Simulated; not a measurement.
The cell whose phonons are given is a generated cell of TiCo: the first start was made by placing the elements on the sites of a structure type, and the end was not matched to a known phase here, so it may be hypothetical. Known forms of TiCo include space group No. 221.

Phonons of a relaxed structure of TiCo by density-functional perturbation theory (low response-accuracy setting, no LO–TO term) at Γ and zone-boundary points with q components 0 or ½ of the primitive reciprocal vectors. Computed with PBEsol (plane waves to 420 eV, PAW, scalar-relativistic). Γ-centred k-mesh 16×16×10, Fermi–Dirac smearing 0.05 eV. The values are rounded to 5 cm⁻¹; in metals and narrow-gap cells they move by 10 % and more with mesh and smearing.

```
CELL_PARAMETERS angstrom
      3.69154     0.00000     0.00000
     -1.84577     3.19697     0.00000
      0.00000     0.00000     5.21384
ATOMIC_POSITIONS crystal
  Ti 0.66667 0.33333 0.17941
  Ti 0.33333 0.66667 0.82059
  Co 0.66667 0.33333 0.65428
  Co 0.33333 0.66667 0.34572
```

Space group P-3m1 (No. 164).

Are there soft modes? Where, and how strong?

It is dynamically unstable: imaginary modes at M (½, 0, 0) (85i cm⁻¹), L (½, 0, ½) (70i cm⁻¹).

Give the phonon wavenumbers.


```tsv
q	wavenumbers (cm⁻¹; i marks imaginary)
Γ	0 (×3), 135 (×2), 180, 185 (×2), 225, 250 (×2), 270
M (½, 0, 0)	85i, 75, 115, 120, 125, 150, 200, 205, 230, 255, 270, 285
A (0, 0, ½)	50 (×2), 95 (×2), 140, 170, 210, 215 (×2), 235 (×2), 305
L (½, 0, ½)	70i, 35, 45, 90, 140, 145, 210, 220, 240, 250, 290, 300
```

No spin polarisation in the result. A magnetic state may lie lower.
